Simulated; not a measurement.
SnF₃:
```
CELL_PARAMETERS angstrom
      0.00000     4.35100     4.35100
      4.35100     0.00000     4.35100
      4.35100     4.35100     0.00000
ATOMIC_POSITIONS crystal
  Sn 0.50000 0.50000 0.50000
  Sn 0.00000 0.00000 0.00000
  F  0.72737 0.27263 0.72737
  F  0.27263 0.72737 0.27263
  F  0.72737 0.27263 0.27263
  F  0.27263 0.72737 0.72737
  F  0.72737 0.72737 0.27263
  F  0.27263 0.27263 0.72737
```

This is the r²SCAN-relaxed structure.

Question: All from r²SCAN in a plane-wave PAW code, unless another level is named. Estimate the Bader charges.

Answer: Sn +1.79 to +2.84, F -0.77 e.

Space group Fm-3m. The first step of the workflow began from a Materials Project structure, measured or hypothetical; the Crystallography Open Database files this formula in space group No. 225, but the cells were not matched. Its standing as an ambient phase is unchecked. Symmetry was held in the r²SCAN relaxation; its stability against distortions is not shown here. Spin–orbit coupling is left out wherever it is not named.

Potentials: the later of the program's two PAW sets.
